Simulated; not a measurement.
BeTe:
```cif
data_BeTe
_chemical_formula_sum 'Te1 Be1'
_space_group_name_H-M_alt 'P 1'
_space_group_IT_number 1
_cell_length_a 4.00019
_cell_length_b 4.00019
_cell_length_c 4.00019
_cell_angle_alpha 60.000
_cell_angle_beta 60.000
_cell_angle_gamma 60.000
loop_
_space_group_symop_operation_xyz
  'x, y, z'
loop_
_atom_site_label
_atom_site_type_symbol
_atom_site_fract_x
_atom_site_fract_y
_atom_site_fract_z
_atom_site_occupancy
Te1 Te 0.75000 0.75000 0.75000 1
Be1 Be 0.00000 0.00000 0.00000 1
```

Relaxed with r²SCAN.

Question: Decompose the optical modes at the zone centre into irreducible representations, and say which are infrared and Raman allowed.

Answer: Point group -43m: Γ_opt = T2. Infrared: T2. Raman: T2.

Question: Assign frequencies (DFPT, plane-wave PAW r²SCAN; without the LO–TO term).

Answer: T2 455 cm⁻¹.

Space group F-43m (zinc blende). The r²SCAN relaxation kept the symmetry of its start; of distortions, only those at the zone centre were tested. Scalar-relativistic: spin–orbit coupling is off unless named, which matters more the heavier the elements.

Potentials: the later of the program's two PAW sets.
